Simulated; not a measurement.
BeS (zinc blende, F-43m) at seven volumes, the unnamed program at the HSE06 level (PAW), scaled uniformly. One row is withheld.

```tsv
V (Å³/atom)	P (GPa)
12.997	11.14
13.425	6.88
13.854	3.20
14.282	0.01
14.711	?
15.139	-5.17
15.568	-7.25
```

Question: Fit the shown pressures and predict the withheld one.

Answer: P = (3/2)B₀(x^(7/2) − x^(5/2))[1 + (3/4)(B′ − 4)(x − 1)] with x = (V₀/V)^(2/3). Least squares on the six rows gives V₀ = 14.283 Å³/atom, B₀ = 99.0 GPa, B′ = 3.74. At V = 14.711, x = 0.9805 and P = -2.77 GPa. The run itself gave -2.77 GPa.

Symmetry was held in the HSE06 relaxation.

Potentials: the earlier of the program's two PAW sets. The files were generated under PBE; for other functionals the program regenerates the frozen cores, and for LDA and PBEsol the local potential too.
